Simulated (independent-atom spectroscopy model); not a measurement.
# La₄CdRu: ion backscattering

Material: La₄CdRu, density 7.126 g/cm³ (from a DFT-relaxed cell). Calculated for a thin film: kinematic factor at the mean atomic weight, Rutherford cross section in the laboratory frame with L'Ecuyer screening, area = atoms × cross section. Energy loss, isotope splitting and nuclear resonances are left out, resolution is ideal, and atoms about as light as the ion give no peak.

Input settings:

```yaml
task: "rbs"
elements: ["La", "Cd", "Ru"]
counts: [4, 1, 1]
density: 7.126   # g/cm^3
ion: "H"
ion_energy: 0.2   # MeV
scattering_angle: 165   # deg
```

Conditions: 0.2 MeV ¹H ions, scattering angle 165°.

```
energy (keV)  assignment  relative intensity  kinematic factor  cross section (b/sr)
       192.3          Ru                15.1            0.9616                  62.4
       193.1          Cd                17.9            0.9654                  73.9
       194.4          La               100.0            0.9719                   103
```

Question: How do the shares of the listed intensity compare with the atomic fractions?

Answer: La: 75.1 % of the intensity, 66.7 % of the atoms; Cd: 13.5 % of the intensity, 16.7 % of the atoms; Ru: 11.4 % of the intensity, 16.7 % of the atoms. The Rutherford cross section grows roughly as Z².
